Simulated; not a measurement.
IrOs3 (Cu3Au type, Pm-3m) at seven volumes, PBE (plane waves, PAW), scaled uniformly. One row is withheld.

| V (Å³/atom) | P (GPa) |
|---|---|
| 13.054 | 45.29 |
| 13.484 | 27.49 |
| 13.915 | 12.54 |
| 14.345 | 0.00 |
| 14.776 | -10.51 |
| 15.206 | -19.31 |
| 15.636 | ? |

**Question.** Fit the shown pressures and predict the withheld one.

**Answer.** Third-order Birch–Murnaghan: P = (3/2)B₀(x^(7/2) − x^(5/2))[1 + (3/4)(B′ − 4)(x − 1)] with x = (V₀/V)^(2/3). Least squares on the six rows gives V₀ = 14.346 Å³/atom, B₀ = 381.8 GPa, B′ = 4.84. At V = 15.636, x = 0.9442 and P = -26.71 GPa. The run itself gave -26.65 GPa.

The start of the workflow was typed in or built on a structure type; neither database checked (COD, Materials Project) lists it. Its standing as an ambient phase is unchecked. The PBE relaxation kept the symmetry of its start; whether a distortion lowers the energy is not shown. The run is not spin-polarised. Spin–orbit coupling is left out wherever it is not named.

Potentials: the earlier of the program's two PAW sets.
